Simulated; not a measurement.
KCrF6:
```cif
data_CrF6K
_chemical_formula_sum 'K1 Cr1 F6'
_space_group_name_H-M_alt 'P 1'
_space_group_IT_number 1
_cell_length_a 4.84078
_cell_length_b 4.84078
_cell_length_c 4.84078
_cell_angle_alpha 97.841
_cell_angle_beta 97.841
_cell_angle_gamma 97.841
loop_
_space_group_symop_operation_xyz
  'x, y, z'
loop_
_atom_site_label
_atom_site_type_symbol
_atom_site_fract_x
_atom_site_fract_y
_atom_site_fract_z
_atom_site_occupancy
K1 K 0.00000 0.00000 0.00000 1
Cr1 Cr 0.50000 0.50000 0.50000 1
F1 F 0.58029 0.28603 0.20457 1
F2 F 0.41971 0.71397 0.79543 1
F3 F 0.20457 0.58029 0.28603 1
F4 F 0.79543 0.41971 0.71397 1
F5 F 0.28603 0.20457 0.58029 1
F6 F 0.71397 0.79543 0.41971 1
```
The run started spin-polarised and ended ferromagnetic.

Relaxed with r²SCAN.

Question: Tabulate the valence density and the electron localisation function along the shortest K–Cr contact (3.57 Å), the unnamed program at the r²SCAN level (PAW).

Answer: 

```csv
distance from K (Å),density (e/Å³),ELF
0.36,3.96,0.79
0.54,2.95,0.87
0.71,1.66,0.88
0.89,0.74,0.82
1.07,0.29,0.64
1.25,0.12,0.20
1.43,0.06,0.02
1.61,0.04,0.01
1.79,0.04,0.01
1.97,0.06,0.02
2.14,0.09,0.04
2.32,0.14,0.05
2.50,0.26,0.09
2.68,0.61,0.26
2.86,2.14,0.61
3.04,5.80,0.80
3.22,12.00,0.88
```

The density is the valence pseudo-density with augmentation charge, so density and ELF within about 1 Å of a nucleus are not all-electron values.

Space group R-3. The first step of the workflow began from a Materials Project structure, measured or hypothetical; the Crystallography Open Database copy checked does not list it. Whether it is the stable phase at ambient conditions was not checked. Symmetry was held in the r²SCAN relaxation; its stability against distortions is not shown here. Magnetic state: ferromagnetic, chosen from 3 collinear starts compared on coarse meshes (ties went to the first, and starts can fall back to one state), not a proven ground state. Other orbital occupations within this spin state were not tried. No Hubbard U is applied.

Potentials: the later of the program's two PAW sets.
